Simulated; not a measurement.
MgTiNO (P4/nmm), relaxed with PBE (plane waves, PAW): a = b = 2.9784 Å, c = 8.7227 Å, α = β = γ = 90.00°.

- ΔH_f (eV/atom): -2.12
- B₀ by P(V) fit (GPa): 190

Q: The same phase is relaxed and computed with r²SCAN in the same code. What are the cell and these values now?

A: a = b = 2.9626 Å, c = 8.6377 Å, α = β = γ = 90.00°.

- ΔH_f (eV/atom) = -2.37
- B₀ by P(V) fit (GPa) = 211

Typed or built starts, not in the databases checked: MgTiNO, P4/nmm (Ti on 2c, N on 2c, Mg on 2c, O on 2c). Began spin-polarised and lost the moments: MgTiNO, P4/nmm (Ti on 2c, N on 2c, Mg on 2c, O on 2c) with PBE; MgTiNO, P4/nmm (Ti on 2c, N on 2c, Mg on 2c, O on 2c) with r²SCAN. All cells were relaxed under the symmetry of their starts (and spin orders); stability against distortions was not tested throughout.

Potentials: the earlier of the program's two PAW sets.

The program is a plane-wave DFT code.

Formation energies count from the lowest solids of the elements computed at the same level, not from gases.
